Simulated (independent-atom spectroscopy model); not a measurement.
# X-ray reflectivity of CuO / ZnSe / SrTiO₃ / C / GaN

Calculated: specular X-ray reflectivity by Parratt recursion with Névot-Croce roughness and Henke factors; no beam divergence or background; θ is the grazing angle of incidence, not 2θ. Photon energy 10000 eV; layers from the top.

| layer | density (g/cm³) | thickness (nm) | roughness of its top (nm) |
| --- | --- | --- | --- |
| CuO | 5.54 | 3.03 | 0.83 |
| ZnSe | 4.78 | 41.8 | 0.13 |
| SrTiO₃ | 4.37 | 56.2 | 0.25 |
| C | 1.98 | 23.1 | 0.56 |
| GaN | 6.15 | substrate | 0.91 |

(θ (°), log₁₀ R): (0.060, -0.02), (0.070, -0.02), (0.080, -0.03), (0.090, -0.03), (0.100, -0.04), (0.110, -0.04), (0.120, -0.04), (0.130, -0.05), (0.140, -0.06), (0.150, -0.06), (0.160, -0.07), (0.170, -0.08), (0.180, -0.09), (0.190, -0.10), (0.200, -0.12), (0.210, -0.14), (0.220, -0.18), (0.230, -0.28), (0.240, -0.46), (0.250, -0.61), (0.260, -0.87), (0.270, -1.04), (0.280, -0.79), (0.290, -1.54), (0.300, -0.95), (0.310, -1.62), (0.320, -1.12), (0.330, -1.61), (0.340, -1.38), (0.350, -1.68), (0.360, -1.46), (0.370, -1.89), (0.380, -1.47), (0.390, -1.81), (0.400, -1.84), (0.410, -1.56), (0.420, -2.55), (0.430, -1.66), (0.440, -1.89), (0.450, -2.26), (0.460, -1.85), (0.470, -2.30), (0.480, -2.14), (0.490, -2.25), (0.500, -2.19), (0.510, -2.19), (0.520, -2.62), (0.530, -2.09), (0.540, -2.42), (0.550, -2.68), (0.560, -2.12), (0.570, -2.68), (0.580, -2.60), (0.590, -2.27), (0.600, -2.87), (0.610, -2.69), (0.620, -2.61), (0.630, -2.86), (0.640, -2.74), (0.650, -2.98)

The reflectivity stays below one half from 0.24° on. Away from its ends the grid shows 16 minima deeper than 0.02 in log₁₀ R, and log₁₀ R is -3.0 at 0.65°. Above the critical angle this step would barely resolve the fastest fringes.
